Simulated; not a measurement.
# Two-dimensional CrGeN4Si, first-principles data

CrGeN4Si:
```
CELL_PARAMETERS angstrom
      2.87563     0.00000     0.00000
     -1.43782     2.49037     0.00000
      0.00000     0.00000    40.00000
ATOMIC_POSITIONS crystal
  N  0.66667 0.33333 0.41227
  Si 0.00000 0.00000 0.42484
  N  0.00000 0.00000 0.46826
  Cr 0.33333 0.66667 0.49652
  N  0.00000 0.00000 0.52472
  Ge 0.00000 0.00000 0.57101
  N  0.66667 0.33333 0.58773
```
The layer is periodic in x and y and isolated along z.

Method: plane-wave PAW r²SCAN+D4. Lattice and atoms are relaxed at this level; other levels are named.

**Structure**

```yaml
In-plane lattice: a = 2.876 Å
distance_between_the_outermost_nuclei: 7.02 Å
```

**Electronic structure**

```yaml
band_gap: 0.30 eV (indirect)
valence_band_maximum: at Γ
conduction_band_minimum: at K
Ionisation potential (Kohn–Sham): 6.07 from the upper, 5.33 eV from the lower vacuum level
Electron affinity (Kohn–Sham): 5.77 from the upper, 5.02 eV from the lower vacuum level
Electron effective mass, in the valley at K: 0.74 mₑ
Hole effective mass, in the valley at Γ: 2.8 mₑ
step_of_the_vacuum_level_across_the_layer: 0.75 eV
```

**Charges**

```yaml
bader_charges: N -2.37 to -1.36, Si +3.18, Cr +1.63, Ge +2.13 e
```

Space group P3m1 (Janus MA2Z4-type). The layer was typed in or built on a layer type; whether it exists free-standing was not checked. The r²SCAN+D4 relaxation kept the symmetry of its start; its stability against distortions is not shown here. The workflow began spin-polarised and lost its moments. The cell computed holds one magnetic atom, so no antiferromagnetic order was within reach. Spin–orbit coupling is left out wherever it is not named.

Potentials: the later of the program's two PAW sets.
